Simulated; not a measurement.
Sr$_{4}$P$_{2}$O in space group I4/mmm (No. 139; Sr on 4e, Sr on 4c, P on 4e, O on 2b) at seven volumes, DFT-r²SCAN with PAW potentials, shape and atoms relaxed at each. One row is withheld.

```json
[
 {"V (Å³/atom)": "23.997", "P (GPa)": "6.27", "gap on the k-mesh (eV)": "1.42"},
 {"V (Å³/atom)": "24.788", "P (GPa)": "3.84", "gap on the k-mesh (eV)": "1.48"},
 {"V (Å³/atom)": "25.579", "P (GPa)": "1.77", "gap on the k-mesh (eV)": "1.53"},
 {"V (Å³/atom)": "26.370", "P (GPa)": "0.00", "gap on the k-mesh (eV)": "1.57"},
 {"V (Å³/atom)": "27.161", "P (GPa)": "-1.51", "gap on the k-mesh (eV)": "1.60"},
 {"V (Å³/atom)": "27.952", "P (GPa)": "?", "gap on the k-mesh (eV)": "?"},
 {"V (Å³/atom)": "28.743", "P (GPa)": "-3.91", "gap on the k-mesh (eV)": "1.66"}
]
```

Task: Fit the shown pressures and predict the withheld one.

Result: Third-order Birch–Murnaghan: P = (3/2)B₀(x^(7/2) − x^(5/2))[1 + (3/4)(B′ − 4)(x − 1)] with x = (V₀/V)^(2/3). Least squares on the six rows gives V₀ = 26.370 Å³/atom, B₀ = 54.43 GPa, B′ = 4.23. At V = 27.952, x = 0.9619 and P = -2.80 GPa. The run itself gave -2.80 GPa.

Task: Do the same for the gap.

Result: A parabola in y = ln(V/V₀) gives E_g = 1.57 + (1.3)y + (-3)y² eV; at y = 0.0583 the fit with unrounded coefficients gives 1.63 eV. The run gave 1.64 eV.

The workflow started from a Materials Project entry (that database holds measured and hypothetical structures alike); the Crystallography Open Database copy checked does not list it. Its standing as an ambient phase is unchecked. The r²SCAN relaxation kept the symmetry of its start; whether a distortion lowers the energy is not shown. Scalar-relativistic: spin–orbit coupling is off unless named, which matters more the heavier the elements.

Potentials: the earlier of the program's two PAW sets. The files were generated under PBE; for other functionals the program regenerates the frozen cores, and for LDA and PBEsol the local potential too.
